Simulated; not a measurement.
Zr₂TiB₂ and its competing phases

Computed with an electronic-structure code, DFT PBE, scalar-relativistic, plane waves, PAW. All cells share a 420 eV cutoff and Γ-centred k meshes spaced at most about 0.3 Å⁻¹ (about 0.25 or finer for metals, 2π included). No spin polarisation.

Energies over the elements count from the elements' standard structures at the same level, with no fitted energy shifts.

Temperature and zero-point effects are left out.

The competitors are the elements and 11 reference phases of this chemical system (from databases or known types, among them Ti2B, Ti3B, Ti3B4, TiB, TiB2, ZrB, ZrB12, ZrB2), relaxed at the same level; other known phases may be missing.

The candidate was reached from: a relaxed cell, shaken at random and relaxed again.

Space group P2/m (No. 10). a = 6.224 Å, b = 3.570 Å, c = 6.548 Å, α = 90.00°, β = 101.11°, γ = 90.00°
| atom | site | symmetry | x | y | z |
| --- | --- | --- | --- | --- | --- |
| Zr | 2n | m | 0.5585 | 0.5000 | 0.7370 |
| Zr | 1f | 2/m | 0.0000 | 0.5000 | 0.5000 |
| Zr | 1b | 2/m | 0.0000 | 0.5000 | 0.0000 |
| Ti | 2m | m | 0.7530 | 0.0000 | 0.1417 |
| B | 2m | m | 0.6546 | 0.0000 | 0.4941 |
| B | 2m | m | 0.1474 | 0.0000 | 0.2702 |

The lowest competing mixture at this composition:

| phase | space group | source | share of atoms | ΔE_f (eV/atom) |
| --- | --- | --- | --- | --- |
| Zr | - | element | 0.3333 | -0.0009 |
| Ti3B4 | Immm (No. 71) | Materials Project | 0.4667 | -0.942 |
| ZrB2 | P6/mmm (No. 191) | Materials Project | 0.2000 | -1.019 |

The lowest database cell of Zr (-0.0009) lies slightly below the reference, hence the non-zero entry.

**Question.** What are the hull's energy here, the candidate's formation energy and its margin?

**Answer.** The hull lies at -0.644 eV/atom, the weighted sum of the last column. The candidate has -0.407 eV/atom, which is 0.24 eV/atom above it. The candidate matches no cell in the subsets of the Crystallography Open Database and the Materials Project at hand. A phase this far over the hull is unlikely to be made. It holds B–B units of three or more atoms (shortest 1.78 Å).
